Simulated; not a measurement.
A starting guess for SiGe as an ordered superlattice, five Si layers and five Ge layers in turn along [001] of the diamond lattice:

```
CELL_PARAMETERS angstrom
     -1.96045     1.96045    13.88000
      1.96045    -1.96045    13.88000
      1.96045     1.96045   -13.88000
ATOMIC_POSITIONS crystal
  Si 0.90454 0.90454 0.00000
  Si 0.45227 0.95227 0.50000
  Si 0.50000 0.50000 0.00000
  Si 0.04773 0.54773 0.50000
  Si 0.09546 0.09546 0.00000
  Ge 0.64553 0.14553 0.50000
  Ge 0.69777 0.69777 0.00000
  Ge 0.25000 0.75000 0.50000
  Ge 0.30223 0.30223 0.00000
  Ge 0.85447 0.35447 0.50000
```

Problem. What pressure and largest force component does PBE in a plane-wave PAW code find here?

Solution. 2.5 GPa and 0.05 eV/Å.

Problem. Cell and atoms are relaxed under the start's symmetry. What changes?

Solution. The volume grows by 3.2 % and the energy changes by -5 meV/atom; space group I-4m2. Structure at the end of this relaxation, on a 9×9×9 k-mesh:
```
CELL_PARAMETERS angstrom
     -1.98074     1.98074    14.02656
      1.98074    -1.98074    14.02656
      1.98074     1.98074   -14.02656
ATOMIC_POSITIONS crystal
  Si 0.90436 0.90436 0.00000
  Si 0.45208 0.95208 0.50000
  Si 0.50000 0.50000 0.00000
  Si 0.04792 0.54792 0.50000
  Si 0.09564 0.09564 0.00000
  Ge 0.64554 0.14554 0.50000
  Ge 0.69786 0.69786 0.00000
  Ge 0.25000 0.75000 0.50000
  Ge 0.30214 0.30214 0.00000
  Ge 0.85446 0.35446 0.50000
```

The start of the workflow was typed in or built on a structure type; neither database checked (COD, Materials Project) lists it. Whether it is the stable phase at ambient conditions was not checked. The cell was relaxed with PBE under the symmetry of its start; whether a distortion lowers the energy is not shown.

Potentials: the later of the program's two PAW sets.
